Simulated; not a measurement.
Clean, relaxed (001) surface of Al₂Ru, space group Fddd (No. 70) (top face towards +c; atoms held fixed, by place in the list: 1, 2, 3, 4, 5, 6):

```xyz
12
Lattice="4.6716 0.0000 0.0000 -2.2688 4.0837 0.0000 0.0000 0.0000 23.6266" Properties=species:S:1:pos:R:3 pbc="T T T"
Al    0.0523    1.3436    8.5000
Al    2.3505    2.7401    8.5000
Ru    2.3358    0.0000    8.5000
Al    0.0147    2.7401   10.7089
Al    2.3881    1.3436   10.7089
Ru    0.0000    0.0000   10.7089
Al    1.2534    3.3994   12.9426
Al    1.1495    0.6843   12.9426
Ru   -1.1344    2.0418   12.9003
Al    3.5143    0.7157   15.2142
Al   -1.1115    3.3679   15.2142
Ru    1.2014    2.0418   15.0527
```

Theory: DFT PBE, scalar-relativistic, plane waves, PAW. Plane waves to 420 eV, a k mesh through Γ of 7×7×1 on the computed 12-atom cell and Gaussian smearing (0.05 eV); no spin polarisation. The cell repeats along c with a dipole correction in the vacuum.

With the adsorbate the run is spin-polarised, so any moments that the slab's own atoms take up count into E_ads.

The adsorption energy is E(slab + adsorbate) − E(slab) − E(free adsorbate, spin-polarised where open-shell). With the adsorbate the cell is lengthened along c to keep the vacuum.

(1) O (atom) is put at the hollow (Ru-Al-Al) at (0.50, 0.83) site, one adsorbate per 19.1 Å². What structure does it relax to?

Each end is the local minimum or symmetric point that its start leads to. The slab is only 6.6 Å thick, so the energies aren't converged with thickness.

## Answers

(1) E_ads = -6.18 eV. Contacts: O–Al 1.80 Å, O–Al 1.82 Å, O–Ru 2.19 Å.

```xyz
13
Lattice="4.6716 0.0000 0.0000 -2.2688 4.0837 0.0000 0.0000 0.0000 25.6266" Properties=species:S:1:pos:R:3 pbc="T T T"
Al    0.0523    1.3436    8.5000
Al    2.3505    2.7401    8.5000
Ru    2.3358    0.0000    8.5000
Al    0.0147    2.7401   10.7089
Al    2.3881    1.3436   10.7089
Ru    0.0000    0.0000   10.7089
Al    1.2644    3.3866   12.9081
Al    1.1699    0.6750   12.9373
Ru   -1.1352    2.0177   12.9213
Al    3.3951    0.7606   15.2490
Al   -1.2367    3.4337   15.2213
Ru    1.2166    2.1106   15.0149
O     0.2224    3.6181   16.2528
```

Wall time of the runs, where recorded: PBE cell relaxation (6 atoms), 22 s on 4 threads; PBE single point, 5.6 min on one thread; PBE relaxation (2 runs, 12 to 13 atoms), 12 to 18 min each on one thread. They ran on various Arm Neoverse and Intel Xeon processors (where recorded). Launch command of the longest: `dft run input.yaml --threads 1 --pin off --max-ram 2560MiB --backend cpu --events-out ev --progress --plain --runs-dir out`. Each time covers all that its run computed. Some hosts were shared, and the program was a development build.
